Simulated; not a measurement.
The relaxed structure here is a generated cell of Ga: the first start was made by placing the elements on the sites of a structure type, and the end was not matched to a known phase here, so it may be hypothetical. Known forms of Ga include space group No. 64.

The end point of a relaxation of Ga. The numbers are results of r2SCAN (plane waves to 500 eV, PAW, scalar-relativistic), not measurements.

```
CELL_PARAMETERS angstrom
      4.35933     0.00000     0.00000
     -2.17966     3.77529     0.00000
      0.00000     0.00000     2.72278
ATOMIC_POSITIONS crystal
  Ga 0.33333 0.66667 0.00000
  Ga 0.66667 0.33333 0.00000
```

**Question.** Determine the symmetry and give the standard cell with its independent sites.

**Answer.** Space group P6/mmm (No. 191); a = 4.3593 Å, b = 4.3593 Å, c = 2.7228 Å, α = 90.00°, β = 90.00°, γ = 120.00°

| atom | site | symmetry | x | y | z |
|---|---|---|---|---|---|
| Ga | 2c | -6m2 | 0.3333 | 0.6667 | 0.0000 |

**Question.** Give the shortest distances between elements (the closest pairs, up to four, under 3.6 Å).

**Answer.** Ga–Ga 2.52 Å.

| Item | Value |
|---|---|
| Volume per atom | 22.41 Å³ |
| Band gap | zero (metallic) |
| Density of states at the Fermi level | about 0.38 states/eV/atom (0.05 eV Fermi–Dirac broadening, 12×12×17 k-mesh) |

No spin polarisation in the result.

The run could not lower the symmetry of its start; a shaken copy of this end point relaxes with r2SCAN to Immm (No. 71), 0.13 eV/atom lower.
